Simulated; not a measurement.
**Computed properties of LaScHO2**

LaScHO$_{2}$:
```cif
data_HLaO2Sc
_chemical_formula_sum 'La1 Sc1 O2 H1'
_space_group_name_H-M_alt 'P4/mmm'
_space_group_IT_number 123
_space_group_name_Hall '-P 4 2'
_cell_length_a 4.13645
_cell_length_b 4.13645
_cell_length_c 3.74530
_cell_angle_alpha 90.000
_cell_angle_beta 90.000
_cell_angle_gamma 90.000
loop_
_atom_site_label
_atom_site_type_symbol
_atom_site_symmetry_multiplicity
_atom_site_Wyckoff_symbol
_atom_site_fract_x
_atom_site_fract_y
_atom_site_fract_z
_atom_site_occupancy
La1 La 1 d 0.50000 0.50000 0.50000 1
Sc1 Sc 1 a 0.00000 0.00000 0.00000 1
O1 O 2 f 0.00000 0.50000 0.00000 1
H1 H 1 b 0.00000 0.00000 0.50000 1
```

Space group P4/mmm (No. 123); conventional cell a = b = 4.1365 Å, c = 3.7453 Å, α = β = γ = 90.00°.

Method: r²SCAN in a plane-wave PAW code. The cell and atoms are relaxed at this level. Other levels are named where they apply.

Cell and energy:

| Item | Value |
|---|---|
| Volume per atom | 12.82 Å³ |
| Density | 5.62 g/cm³ |
| Formation energy from the elements (no fitted shifts) | -2.56 eV/atom |

Electronic structure:

| Quantity | Value |
|---|---|
| Electronic character | metallic (no gap) |
| Density of states at the Fermi level | 0.64 states/eV per atom (mean over ±0.08 eV) |
| Gap with spin–orbit coupling | none (metallic) |

Mechanics:

| Property | Value |
|---|---|
| Bulk modulus (Birch–Murnaghan fit) | 130 GPa |
| Pressure derivative B′ | 4.3 |

Charges:

| Property | Result |
|---|---|
| Bader charges | La +1.80, Sc +1.84, O -1.44, H -0.77 e |

The start of the workflow was typed in or built on a structure type; neither database checked (COD, Materials Project) lists it. Its standing as an ambient phase is unchecked. The r²SCAN relaxation kept the symmetry of its start; whether a distortion lowers the energy is not shown. The run is not spin-polarised. With an odd number of electrons in the cell and no spin polarisation, the count alone makes it a metal. The references are the lowest solids computed at this level, not always the standard phases (solids in place of the gases). Scalar-relativistic: spin–orbit coupling is off unless named, which matters more the heavier the elements.

Potentials: the earlier of the program's two PAW sets. The files were generated under PBE; for other functionals the program regenerates the frozen cores, and for LDA and PBEsol the local potential too.
